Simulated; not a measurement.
Input:

LaNbO4:
Space group I4₁/a, origin choice 1 (No. 88); a = b = 5.370 Å, c = 11.498 Å, α = β = γ = 90.00°

| atom | site | symmetry | x | y | z |
|---|---|---|---|---|---|
| La | 4a | -4.. | 0.0000 | 0.0000 | 0.0000 |
| Nb | 4b | -4.. | 0.0000 | 0.0000 | 0.5000 |
| O | 16f | 1 | 0.2569 | 0.1641 | 0.1629 |
(The calculation used a cell of 12 atoms; values per cell refer to that cell.)

This is the PBEsol-relaxed structure.

Problem. All from plane-wave PAW PBEsol, unless another level is named. Predict the electronic dielectric constant ε∞ (DFPT).

Solution. 4.84 (xx = yy), 4.62 (zz).

Problem. And the Born charges (a third of the trace)?

Solution. La +4.66, Nb +5.13, O -2.45 e.

Space group I4_1/a. The workflow started from a Materials Project entry (that database holds measured and hypothetical structures alike); the Crystallography Open Database files this formula in space group No. 88, but the cells were not matched. Whether it is the stable phase at ambient conditions was not checked. The cell was relaxed with PBEsol under the symmetry of its start. At this level the phase is mechanically unstable. The run is not spin-polarised. Spin–orbit coupling is left out wherever it is not named.

Potentials: the later of the program's two PAW sets.
